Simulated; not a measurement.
The following input was run with an electronic-structure code.

```yaml
crystal:
  lattice:
    - [4.4852970862, -3.4162381765, 0.008793921]
    - [4.4852970862, 3.4162381765, 0.008793921]
    - [-3.7770850907, 0.0, 4.420721306]
  atoms:
    - { symbol: Tl, position: [0.4999859022, 0.8327404957, 0.1663651562] }
    - { symbol: Tl, position: [0.8327404957, 0.4999859022, 0.6663651562] }
    - { symbol: Tl, position: [0.1672595043, 0.5000140978, 0.3336348438] }
    - { symbol: Tl, position: [0.5000140978, 0.1672595043, 0.8336348438] }
    - { symbol: Pd, position: [5.19494e-05, 0.9999480506, 0.25] }
    - { symbol: Pd, position: [0.9999480506, 5.19494e-05, 0.75] }
basis:
  ecutwfc: 420
kpoints:
  mp_grid: { grid: [8, 8, 8] }
hamiltonian:
  xc: pbe
scf:
  occupations: { method: gaussian, width: 0.1 }
output:
  forces: true
  stress: true
  eigenvalues: true
relax:
  adjacent_minimum: "off"
  f_tol: 0.01
  max_steps: 30
  cell: { stress_tol: 0.1, fix: [volume] }
```

Run as
```bash
dft run input.yaml --threads 1 --pin off --max-ram 2560MiB --backend cpu --events-out ev --progress --plain --runs-dir out
```

Level of theory: DFT PBE, scalar-relativistic, plane waves, PAW.

Abridged output (iterations and final results):

```
SCF iter   1: F=—  HF=-59723.093333 eV  |F-HF|=—  |Δ(HF+E_count)|=         —  Δρ=3.09e-3  dr2=1.55e-2  ethr=1.77e-3  ⟨swp⟩=6.3  Hψ=28447  notcnv=0  defer=69
SCF iter   2: F=—  HF=-59723.094123 eV  |F-HF|=—  |Δ(HF+E_count)|=   7.90e-4  Δρ=1.39e-3  dr2=3.34e-3  ethr=1.76e-5  ⟨swp⟩=2.2  Hψ=14259  notcnv=0  defer=92
SCF iter   3: F=—  HF=-59723.093970 eV  |F-HF|=—  |Δ(HF+E_count)|=   1.52e-4  Δρ=4.22e-4  dr2=4.20e-4  ethr=3.79e-6  ⟨swp⟩=2.2  Hψ=9524  notcnv=0  defer=92
SCF iter   4: F=—  HF=-59723.093927 eV  |F-HF|=—  |Δ(HF+E_count)|=   4.33e-5  Δρ=1.12e-4  dr2=2.12e-5  ethr=4.77e-7  ⟨swp⟩=2.0  Hψ=9076  notcnv=0  defer=92
SCF iter   5: F=—  HF=-59723.093927 eV  |F-HF|=—  |Δ(HF+E_count)|=   3.77e-7  Δρ=3.68e-5  dr2=2.58e-6  ethr=2.41e-8  ⟨swp⟩=2.1  Hψ=13076  notcnv=0  defer=92
SCF iter   6: F=—  HF=-59723.093927 eV  |F-HF|=—  |Δ(HF+E_count)|=   2.77e-7  Δρ=8.46e-6  dr2=1.38e-7  ethr=2.93e-9  ⟨swp⟩=2.0  Hψ=9853  notcnv=0  defer=92
SCF iter   7: F=-59723.093927 eV  HF=-59723.093927 eV  |F-HF|=1.86e-9  |Δ(HF+E_count)|=   1.05e-8  Δρ=2.32e-6  dr2=1.09e-8  ethr=1.14e-10  ⟨swp⟩=8.4  Hψ=29148  notcnv=0
SCF 1 converged in 7 iterations: F = -59723.093927 eV  dr2 = 1.09e-8
relax step   1: F+E_penalty+E_count = -59723.09392716 eV  Δ(F+E_penalty+E_count) = +0.000e0 eV  max|allowed force component| = 3.717e-2 eV/Å  Δτ_max = 0.0000 Å  P = +1.978 GPa  Ω = 135.703 Å³  fix = [volume]  reactions: volume +1.978 GPa (7 SCF iters, dr2 threshold 1.00e-7 eV, accepted)
Initial density: handed on by an earlier stage of this run
Initial wavefunctions: those handed on with the density
SCF iter   1: F=—  HF=-59723.095382 eV  |F-HF|=—  |Δ(HF+E_count)|=         —  Δρ=9.84e-4  dr2=1.38e-3  ethr=1.39e-6  ⟨swp⟩=2.0  Hψ=29864  notcnv=0
SCF iter   2: F=—  HF=-59723.095071 eV  |F-HF|=—  |Δ(HF+E_count)|=   3.11e-4  Δρ=4.94e-4  dr2=4.65e-4  ethr=1.39e-6  ⟨swp⟩=1.5  Hψ=10047  notcnv=0
SCF iter   3: F=—  HF=-59723.094971 eV  |F-HF|=—  |Δ(HF+E_count)|=   1.00e-4  Δρ=1.19e-4  dr2=3.96e-5  ethr=5.28e-7  ⟨swp⟩=2.2  Hψ=12110  notcnv=0
SCF iter   4: F=—  HF=-59723.094973 eV  |F-HF|=—  |Δ(HF+E_count)|=   1.80e-6  Δρ=4.20e-5  dr2=5.37e-6  ethr=4.50e-8  ⟨swp⟩=2.8  Hψ=13210  notcnv=0
SCF iter   5: F=—  HF=-59723.094972 eV  |F-HF|=—  |Δ(HF+E_count)|=   8.30e-7  Δρ=1.26e-5  dr2=3.95e-7  ethr=6.10e-9  ⟨swp⟩=2.5  Hψ=13389  notcnv=0
SCF iter   6: F=-59723.094972 eV  HF=-59723.094972 eV  |F-HF|=1.06e-8  |Δ(HF+E_count)|=   8.78e-9  Δρ=5.13e-6  dr2=3.22e-8  ethr=9.81e-11  ⟨swp⟩=4.4  Hψ=25311  notcnv=0
SCF 2 converged in 6 iterations: F = -59723.094972 eV  dr2 = 3.22e-8
relax step   2: F+E_penalty+E_count = -59723.09497171 eV  Δ(F+E_penalty+E_count) = -1.045e-3 eV  max|allowed force component| = 1.810e-2 eV/Å  Δτ_max = 0.0186 Å  P = +1.829 GPa  Ω = 135.703 Å³  energy of the carried Pulay correction = -7.904e-18 eV  fix = [volume]  reactions: volume +1.829 GPa (6 SCF iters, dr2 threshold 8.63e-8 eV, accepted)
SCF iter   1: F=—  HF=-59723.095319 eV  |F-HF|=—  |Δ(HF+E_count)|=         —  Δρ=3.25e-4  dr2=1.53e-4  ethr=1.59e-7  ⟨swp⟩=2.1  Hψ=28967  notcnv=0
SCF iter   2: F=—  HF=-59723.095284 eV  |F-HF|=—  |Δ(HF+E_count)|=   3.48e-5  Δρ=1.65e-4  dr2=5.30e-5  ethr=1.59e-7  ⟨swp⟩=1.0  Hψ=8065  notcnv=0
SCF iter   3: F=—  HF=-59723.095277 eV  |F-HF|=—  |Δ(HF+E_count)|=   7.46e-6  Δρ=4.20e-5  dr2=4.37e-6  ethr=6.03e-8  ⟨swp⟩=2.3  Hψ=12490  notcnv=0
SCF iter   4: F=—  HF=-59723.095274 eV  |F-HF|=—  |Δ(HF+E_count)|=   2.43e-6  Δρ=1.72e-5  dr2=8.63e-7  ethr=4.96e-9  ⟨swp⟩=2.0  Hψ=12452  notcnv=0
SCF iter   5: F=—  HF=-59723.095274 eV  |F-HF|=—  |Δ(HF+E_count)|=   1.72e-7  Δρ=4.39e-6  dr2=5.61e-8  ethr=9.81e-10  ⟨swp⟩=2.0  Hψ=13286  notcnv=0
SCF iter   6: F=-59723.095274 eV  HF=-59723.095274 eV  |F-HF|=1.60e-9  |Δ(HF+E_count)|=   1.20e-9  Δρ=1.90e-6  dr2=4.43e-9  ethr=2.33e-11  ⟨swp⟩=4.0  Hψ=24102  notcnv=0
SCF 3 converged in 6 iterations: F = -59723.095274 eV  dr2 = 4.43e-9
relax step   3: F+E_penalty+E_count = -59723.09527394 eV  Δ(F+E_penalty+E_count) = -3.022e-4 eV  max|allowed force component| = 4.657e-4 eV/Å  Δτ_max = 0.0061 Å  P = +1.875 GPa  Ω = 135.703 Å³  energy of the carried Pulay correction = +4.742e-17 eV  fix = [volume]  reactions: volume +1.875 GPa (6 SCF iters, dr2 threshold 2.05e-8 eV, accepted)
Initial wavefunctions: pseudopotential atomic-orbital guess (no wavefunctions were taken with the density)
SCF iter   1: F=—  HF=-59723.095269 eV  |F-HF|=—  |Δ(HF+E_count)|=         —  Δρ=3.00e-6  dr2=4.37e-9  ethr=4.26e-8  ⟨swp⟩=3.0  Hψ=50051  notcnv=0
SCF iter   2: F=—  HF=-59723.095272 eV  |F-HF|=—  |Δ(HF+E_count)|=   3.03e-6  Δρ=1.55e-6  dr2=1.52e-9  ethr=4.97e-12  ⟨swp⟩=2.8  Hψ=15614  notcnv=0
SCF iter   3: F=—  HF=-59723.095272 eV  |F-HF|=—  |Δ(HF+E_count)|=   1.29e-8  Δρ=3.63e-7  dr2=3.15e-10  ethr=1.73e-12  ⟨swp⟩=2.1  Hψ=10619  notcnv=0
SCF iter   4: F=-59723.095272 eV  HF=-59723.095272 eV  |F-HF|=7.28e-12  |Δ(HF+E_count)|=  7.28e-11  Δρ=1.24e-7  dr2=2.93e-11  ethr=1.00e-12  ⟨swp⟩=1.0  Hψ=7950  notcnv=0
SCF iter   5: F=-59723.095272 eV  HF=-59723.095272 eV  |F-HF|=2.18e-11  |Δ(HF+E_count)|=  7.28e-12  Δρ=4.91e-8  dr2=3.87e-12  ethr=1.00e-12  ⟨swp⟩=1.0  Hψ=7950  notcnv=0
SCF iter   6: F=-59723.095272 eV  HF=-59723.095272 eV  |F-HF|=2.18e-11  |Δ(HF+E_count)|=  2.18e-11  Δρ=1.15e-8  dr2=1.96e-13  ethr=1.00e-12  ⟨swp⟩=1.0  Hψ=7950  notcnv=0
SCF iter   7: F=-59723.095272 eV  HF=-59723.095272 eV  |F-HF|=7.28e-12  |Δ(HF+E_count)|=  2.18e-11  Δρ=2.62e-9  dr2=1.17e-14  ethr=1.00e-12  ⟨swp⟩=1.0  Hψ=7950  notcnv=0
SCF iter   8: F=-59723.095272 eV  HF=-59723.095272 eV  |F-HF|=2.91e-11  |Δ(HF+E_count)|=    0.00e0  Δρ=6.99e-10  dr2=6.63e-16  ethr=1.00e-12  ⟨swp⟩=1.0  Hψ=16516  notcnv=0
SCF 4 converged in 8 iterations: F = -59723.095272 eV  dr2 = 6.63e-16
SCF converged after 8 iterations
Free energy (F): -59723.095272 eV
Harris-Foulkes:  -59723.095272 eV  (|F-HF|=2.91e-11)
Internal energy: -59723.085831 eV  (E = F + TS)
E sigma→0 (E₀):  -59723.090551 eV
Entropy (-TS):   -0.009441 eV (-1.573 meV/atom)
Fermi energy:    13.360040 eV
--- Per-component energies (eV) ---
  E_band       = -333.203679
  E_kinetic    = 2371.992651
  E_local      = -8423.393487  (includes V_loc(G=0)·N_el)
  E_nonlocal   = 1704.724129
  E_hartree    = 3384.209771
  E_xc         = -1259.045363
  E_vxc        = -991.035643  (∫ρ·V_xc dr)
  E_paw        = -48166.214822  (= ΣΔE_a)
  E_vpaw       = -1763.911424  (= ΣTr[D̂ρ^β])
  E_aug_tail   = 0.000551  (compensation charges beyond the density's cutoff)
  E_ewald      = -9335.359262
  E_smearing   = -0.009441  (= −TS)
--- Forces (eV/Å), atoms counted from 1 ---
  atom   1  Tl    -0.00035459    -0.00046888    -0.00031295
  atom   2  Tl    -0.00035459     0.00046888    -0.00031295
  atom   3  Tl     0.00035459    -0.00046888     0.00031295
  atom   4  Tl     0.00035459     0.00046888     0.00031295
  atom   5  Pd     0.00000000     0.00030643     0.00000000
  atom   6  Pd     0.00000000    -0.00030643     0.00000000
--- Stress (GPa, compression-positive) ---
        1.876254       0.000000       0.000959
        0.000000       1.875150       0.000000
        0.000959       0.000000       1.874399
  P = ⅓ Tr σ = 1.8753 GPa (18.753 kbar)
--- Band table (eV; the first three rows and the last of 150) ---
  k-point 0: bands = ["-70.8791", "-70.8705", "-36.6799", "-36.6481", "-36.6481", "-36.6369", "-36.6369", "-36.5584", "1.5094", "1.5999", "1.6280", "1.6281", "1.6716", "1.6782", "1.7120", "1.7915", "1.7915", "1.8131", "1.8685", "1.9517", "1.9517", "1.9633", "1.9743", "1.9744", "2.1146", "2.1275", "2.1275", "2.1321", "3.2877", "7.4972", "8.2411", "8.2413", "9.6100", "10.3543", "10.5188", "11.0288", "11.0887", "11.0890", "11.3050", "11.5634", "11.5634", "11.7894", "13.0767", "13.1890", "13.1897", "13.4502", "13.9620", "13.9621", "14.0350", "15.5633", "17.4122", "19.7025", "19.8554"]
  k-point 1: bands = ["-70.8788", "-70.8708", "-36.6753", "-36.6477", "-36.6477", "-36.6373", "-36.6373", "-36.5631", "1.5348", "1.5567", "1.5952", "1.6180", "1.6623", "1.6958", "1.7162", "1.7947", "1.7984", "1.8301", "1.8867", "1.9214", "1.9293", "1.9713", "1.9915", "2.0164", "2.0984", "2.1191", "2.1385", "2.1403", "3.4236", "7.4877", "8.1093", "8.1780", "9.6616", "10.2996", "10.3305", "10.8965", "10.8975", "10.9765", "11.3812", "11.6120", "11.6581", "11.6636", "12.3369", "12.6618", "13.1917", "13.8456", "14.0127", "14.7696", "14.8779", "16.2056", "17.9913", "18.5162", "19.9479"]
  k-point 2: bands = ["-70.8779", "-70.8718", "-36.6622", "-36.6465", "-36.6465", "-36.6386", "-36.6386", "-36.5763", "1.5167", "1.5278", "1.5751", "1.6220", "1.6741", "1.6953", "1.7242", "1.7685", "1.7762", "1.8065", "1.9018", "1.9265", "1.9603", "1.9757", "2.0284", "2.0596", "2.0620", "2.1173", "2.1470", "2.1619", "3.8357", "7.3307", "7.7148", "8.0203", "9.7825", "10.1149", "10.1821", "10.5972", "10.7244", "10.8307", "10.8838", "11.4144", "11.6047", "11.6590", "12.1357", "12.2285", "13.5439", "14.2602", "14.9061", "15.6750", "15.8471", "17.5776", "17.7900", "19.4553", "19.5888"]
  k-point 149: bands = ["-70.8748", "-70.8748", "-36.6426", "-36.6426", "-36.6426", "-36.6426", "-36.6194", "-36.6194", "1.5238", "1.5238", "1.5386", "1.5386", "1.7072", "1.7072", "1.7383", "1.7383", "1.7915", "1.7915", "1.9099", "1.9099", "1.9575", "1.9575", "2.0346", "2.0346", "2.1257", "2.1257", "2.1922", "2.1922", "5.4350", "5.4350", "7.7026", "7.7026", "9.9004", "9.9004", "10.3811", "10.3811", "10.5566", "10.5566", "10.6158", "10.6158", "11.6140", "11.6140", "12.0803", "12.0803", "14.7024", "14.7024", "16.1287", "16.1287", "18.0339", "18.0339", "18.7422", "18.7422", "19.7415"]
--- Relaxed structure (3 steps of the walk, 3 accepted, 1 SCFs on fresh bases) ---
  F+E_penalty+E_count = -59723.09527167 eV   max|allowed force component| = 4.689e-4 eV/Å   (the final SCF, on the basis selected at the relaxed cell)
  cell:  # Å, volume = 135.7030 Å³
    - [4.48535795, -3.41669799, 0.00991635]
    - [4.48535795, 3.41669799, 0.00991635]
    - [-3.77602693, 0.0, 4.41912253]
  atoms:
    - { symbol: Tl, position: [0.49999324, 0.83014247, 0.16506114] }
    - { symbol: Tl, position: [0.83014247, 0.49999324, 0.66506114] }
    - { symbol: Tl, position: [0.16985752, 0.50000675, 0.33493885] }
    - { symbol: Tl, position: [0.50000675, 0.16985752, 0.83493885] }
    - { symbol: Pd, position: [2.33646565e-5, 0.99997663, 0.25000000] }
    - { symbol: Pd, position: [0.99997663, 2.33646565e-5, 0.75000000] }
```

The relaxation met its thresholds.

It took 3.8 min on 1 thread of Arm Neoverse V1, with other jobs on the host, peak memory 0.91 GiB.

Spin–orbit coupling is left out, which can shift energies with elements as heavy as these.